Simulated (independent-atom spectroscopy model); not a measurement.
Calculated core-loss signals from Born partial cross sections, each subshell integrated from its own tabulated edge; fine structure, white lines and giant resonances are missing. Listed are K, p, d and f edges from 35 to 3200 eV; where a pair is split by more than 0.35 of the window only the lower edge is given, and overlap of windows is ignored. Conditions: 200 keV beam, collection semi-angle 10 mrad, window 50 eV.

Question: Every element of the compound shows at least one peak. Which elements are present, and in what ratio?

```tsv
edge (eV)	relative intensity
454	100.0
532	42.1
1071	3.7
```

In this model the signal per atom, relative to the largest, is 1.00 for the peak at 454, 0.211 for the peak at 532, 0.0368 for the peak at 1071.

Answer: NaTiO₂. Assignments: 454 Ti L2,3, 532 O K, 1071 Na K. Intensity over signal per atom gives Ti 100.0/1.00 ≈ 100, O 42.1/0.211 ≈ 200, Na 3.7/0.0368 ≈ 100, in the ratio 1 : 2 : 1.
